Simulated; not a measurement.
## How far is this CrCoGe from the hull?

These are results of DFT PBE, scalar-relativistic, plane waves, PAW, not measurements. All cells share a 420 eV cutoff and Γ-centred k meshes spaced at most about 0.3 Å⁻¹ (about 0.25 or finer for metals, 2π included). No spin polarisation.

Formation energies are uncorrected and refer to the elements' standard structures at the same level.

Temperature and zero-point effects are left out. A magnetic state wasn't ruled out in cells without spin, among them CrCoGe P2/m.

The competitors are the elements and 9 reference phases of this chemical system (from databases or known types, among them Co2Ge, Co3Ge2, Co4Ge, CoGe, CoGe2, Cr3Co, Cr5Ge3, CrCoGe), relaxed at the same level; some compounds that the Crystallography Open Database lists (Cr2Co) aren't among them, so the margin is a lower bound.

The candidate was reached from: a relaxed cell, shaken at random and relaxed again.

Space group P2/m (No. 10). a = 2.648 Å, b = 4.242 Å, c = 6.712 Å, α = 90.00°, β = 97.17°, γ = 90.00°
| atom | site | symmetry | x | y | z |
| --- | --- | --- | --- | --- | --- |
| Cr | 2n | m | 0.0654 | 0.5000 | 0.8305 |
| Co | 2m | m | 0.4529 | 0.0000 | 0.6898 |
| Ge | 1a | 2/m | 0.0000 | 0.0000 | 0.0000 |
| Ge | 1h | 2/m | 0.5000 | 0.5000 | 0.5000 |

The lowest competing mixture at this composition:

```csv
phase,space group,source,share of atoms,ΔE_f (eV/atom)
Cr,-,element,0.3333,-0.0003
CoGe,C2/m (No. 12),Materials Project,0.6667,-0.205
```

The lowest database cell of Cr (-0.0003) lies slightly below the reference, hence the non-zero entry.

Problem. What are the hull's energy here, the candidate's formation energy and its margin?

Solution. The hull lies at -0.137 eV/atom, the weighted sum of the last column. The candidate has 0.108 eV/atom, which is at least 0.24 eV/atom above it (0.25 eV/atom from unrounded values). The candidate matches no cell in the subsets of the Crystallography Open Database and the Materials Project at hand. A phase this far over the hull is unlikely to be made. The Crystallography Open Database lists this formula in another space group (No. 194).
